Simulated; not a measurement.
In DFT-PBE with PAW potentials, BN in the hexagonal phase (P6_3mc; Pearson symbol hP12) relaxes to a = 2.560 Å, c = 12.595 Å. B on 2a has 4 nearest neighbours from 1.57 Å (tetrahedral); B on 2b has 4 nearest neighbours from 1.57 Å (tetrahedral); B on 2b has 4 nearest neighbours from 1.57 Å (tetrahedral); N on 2a has 4 nearest neighbours from 1.57 Å (tetrahedral). Against the elements it lies at -1.16 eV/atom, with no fitted shifts.

It is gapped at this level: 5.19 eV (indirect). The valence maximum lies at Γ and the conduction minimum at M (3 equivalent valleys). The screened hybrid HSE06 puts the gap at 6.54 eV. The electron mass is 0.34, 0.93, 1.9 mₑ (principal values).

An equation-of-state fit gives a bulk modulus of 3710 kbar. The relaxed-ion elastic constants in GPa are C11 = 910, C12 = 132, C13 = 70.4, C33 = 976, C44 = 343. The elastic constants imply a Debye temperature near 1890 K. Perturbation theory gives ε∞ = 4.61 (xx = yy), 4.68 (zz). Letting the ions move raises it to ε0 = 6.88 (xx = yy), 7.09 (zz). Born charges are B +1.87 to +1.92, N -1.91 to -1.89 e. The phonon dispersion is stable (no imaginary branch). Without the LO–TO term the highest mode at Γ lies at 1247 cm⁻¹. Bader charges are B +2.16, N -2.16 to -2.15 e.

The cell is a constructed one: a structure type filled with these elements. Its sites differ from those of the usual phase in this space group: another stacking or structure type. Symmetry was held in the PBE relaxation. The references are the lowest solids computed at this level, not always the standard phases (solids in place of the gases).

Potentials: the later of the program's two PAW sets.
